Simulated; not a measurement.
An elastic tensor (GPa, Voigt order, standard axes) from DFT-LDA with PAW potentials:

|  | 1 | 2 | 3 | 4 | 5 | 6 |
|---|---|---|---|---|---|---|
| 1 | 137 | 4.8 | 4.8 | 0.0 | 0.0 | 0.0 |
| 2 | 4.8 | 137 | 4.8 | 0.0 | 0.0 | 0.0 |
| 3 | 4.8 | 4.8 | 137 | 0.0 | 0.0 | 0.0 |
| 4 | 0.0 | 0.0 | 0.0 | 15.8 | 0.0 | 0.0 |
| 5 | 0.0 | 0.0 | 0.0 | 0.0 | 15.8 | 0.0 |
| 6 | 0.0 | 0.0 | 0.0 | 0.0 | 0.0 | 15.8 |

Question: Pick the material that matches.
A) TePb, rock salt
B) VN, rock salt
C) HfC, rock salt
D) AlN, rock salt

Answer: A, TePb, rock salt

Space group Fm-3m (rock salt). Symmetry was held in the LDA relaxation. Scalar-relativistic: spin–orbit coupling is off unless named, which matters more the heavier the elements.

Potentials: the earlier of the program's two PAW sets. The files were generated under PBE; for other functionals the program regenerates the frozen cores, and for LDA and PBEsol the local potential too.
